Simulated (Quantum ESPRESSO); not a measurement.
## BeBr₂ (changed cell): field gradients at the nuclei

```yaml
crystal:
  lattice:
    - [-2.83790, 5.23716, 2.83428]
    - [2.83790, -5.23716, 2.83428]
    - [2.83790, 5.23716, -2.83428]
  atoms:
    - { symbol: Be, position: [0.25000, 0.25000, 0.00000] }
    - { symbol: Be, position: [0.75000, 0.75000, 0.00000] }
    - { symbol: Br, position: [0.11342, 0.20961, 0.32302] }
    - { symbol: Br, position: [0.88658, 0.79039, 0.67698] }
    - { symbol: Br, position: [0.38658, 0.70961, 0.09619] }
    - { symbol: Br, position: [0.61342, 0.29039, 0.90381] }
```
The cell was made here from a computed Materials Project entry: strained by +2 % along the third axis of the standard frame and by -1 % across it, atoms relaxed (PBE without dispersion, pw.x of a modified build of Quantum ESPRESSO, symmetry kept). The parent is BeBr2 in Ibam; whether this form has been observed was not checked. Stability against distortions was not tested.

Computed: field gradients by a PBE PAW density (pw.x of Quantum ESPRESSO, JTH datasets) with the all-electron reconstruction of Petrilli and co-workers, 20 Ha, k-mesh 6×6×6 through Γ.

```csv
site,site symmetry,Vzz (a.u.),η_Q,∣C_Q∣ (MHz)
"Be (atoms 1, 2)",222,under 0.02,–,under 0.25 (⁹Be)
"Br (atoms 3, 4, 5, 6)",m,-2.348,0.06,173 (⁷⁹Br)
```

Quadrupole moments taken as inputs (sizes, barn, from the tables of PySCF and pymatgen): ⁹Be 0.0529, ⁷⁹Br 0.313.

Convention: |Vzz| is the largest principal value, η_Q = (Vxx − Vyy)/Vzz, |C_Q| = |eQVzz/h|. Cores are frozen. Against all-electron runs on small test molecules, this scheme's |Vzz| missed by −5 % on Br.
